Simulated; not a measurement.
HfS$_{2}$:
```cif
data_HfS2
_chemical_formula_sum 'Hf1 S2'
_space_group_name_H-M_alt 'P 1'
_space_group_IT_number 1
_cell_length_a 3.60602
_cell_length_b 3.60602
_cell_length_c 5.76772
_cell_angle_alpha 90.000
_cell_angle_beta 90.000
_cell_angle_gamma 120.000
loop_
_space_group_symop_operation_xyz
  'x, y, z'
loop_
_atom_site_label
_atom_site_type_symbol
_atom_site_fract_x
_atom_site_fract_y
_atom_site_fract_z
_atom_site_occupancy
Hf1 Hf 0.00000 0.00000 0.00000 1
S1 S 0.66667 0.33333 0.74754 1
S2 S 0.33333 0.66667 0.25246 1
```

Relaxed with PBE+D3(BJ).

Task: Decompose the optical modes at the zone centre into irreducible representations, and say which are infrared and Raman allowed.

Result: Point group -3m: Γ_opt = A1g + A2u + Eg + Eu. Infrared: A2u, Eu. Raman: A1g, Eg.

Task: Assign frequencies (DFPT, DFT-PBE+D3(BJ) with PAW potentials; without the LO–TO term).

Result: Eu 150, Eg 257, A2u 304, A1g 331 cm⁻¹.

Space group P-3m1 (CdI2 type). Symmetry was held in the PBE+D3(BJ) relaxation; phonons on a q-mesh show no instability. The run is not spin-polarised. Spin–orbit coupling is left out wherever it is not named.

Potentials: the later of the program's two PAW sets.
